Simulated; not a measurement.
Band gap from PBE minus that from r²SCAN+D4 (eV), each on its own relaxed cell (plane waves, PAW; no spin–orbit coupling, no Hubbard U), by class (classes overlap):

```csv
class,phases,mean,median,mean absolute,10th percentile,90th percentile,share above zero (%)
halides,24,-0.39,-0.36,0.40,-0.85,0.01,12
"sulfides, selenides and tellurides",19,0.08,0.02,0.24,-0.24,0.44,53
layered and molecular crystals,44,-0.20,-0.13,0.36,-0.81,0.40,32
crystals with elements from indium on,32,-0.11,-0.12,0.25,-0.51,0.28,34
all crystals,52,-0.26,-0.21,0.39,-0.85,0.38,27
```

Some cases that may be named, with their rank among the 52 from the lowest: MgO, rock salt -1.30 eV (rank 1); AlN, rock salt -1.18 eV (rank 2); TePb, rock salt -0.24 eV (rank 26); PbSe, rock salt -0.19 eV (rank 28); WS2, P6_3/mmc (W on 2c, S on 4f) 0.45 eV (rank 51); PtS2, CdI2 type 0.60 eV (rank 52).

The phases are those computed here (of each formula those with measured values and the lowest at some level), not a balanced benchmark, and neither functional is the truth. Pairs that end in unlike spin orders or unlike minima (c/a over 6 % apart, 30 % for weakly bound crystals), magnets with 4f shells, solids of gases and phases set aside for tests are left out.

3 of the phases carry moments, in the orders computed and without U. 44 are layered or molecular crystals. 20 relaxed far from the usual cell at some level.

Not the usual ambient phase: AlN, rock salt. Relaxed far from the usual cell of the phase: WS2, P6_3/mmc (W on 2c, S on 4f) with PBE; PtS2, CdI2 type with PBE. Weakly bound layers, chains or molecules computed without a dispersion correction, so cells and soft constants are ill determined: WS2, P6_3/mmc (W on 2c, S on 4f) with PBE; PtS2, CdI2 type with PBE. All cells were relaxed under the symmetry of their starts (and spin orders); stability against distortions was not tested throughout. Named crystals with no word on spin ran without spin polarisation. Spin–orbit coupling is left out wherever it is not named.

Potentials: the later of the program's two PAW sets.

The program is a plane-wave DFT code.
